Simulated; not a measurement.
MoP (P-6m2), relaxed and computed with several functionals (plane waves, PAW).

```csv
functional,a (Å),c (Å),V (Å³/atom),ΔH_f (eV/atom),B₀ by P(V) fit (GPa)
LDA,3.191,3.157,13.92,-0.78,241
PBEsol,(withheld),(withheld),(withheld),(withheld),(withheld)
PBE,3.241,3.194,14.53,-0.69,215
```

Task: Complete the blanks.

Result: 
- PBEsol, a (Å): 3.207
- PBEsol, c (Å): 3.174
- PBEsol, V (Å³/atom): 14.13
- PBEsol, ΔH_f (eV/atom): -0.76
- PBEsol, B₀ by P(V) fit (GPa): 233

All cells were relaxed under the symmetry of their starts (and spin orders); stability against distortions was not tested throughout. Rows with no word on spin ran without spin polarisation. Scalar-relativistic: spin–orbit coupling is off unless named, which matters more the heavier the elements.

Potentials: the earlier of the program's two PAW sets. The files were generated under PBE; for other functionals the program regenerates the frozen cores, and for LDA and PBEsol the local potential too.

The program is a plane-wave DFT code.

Formation energies count from the lowest solids of the elements computed at the same level, not from gases.
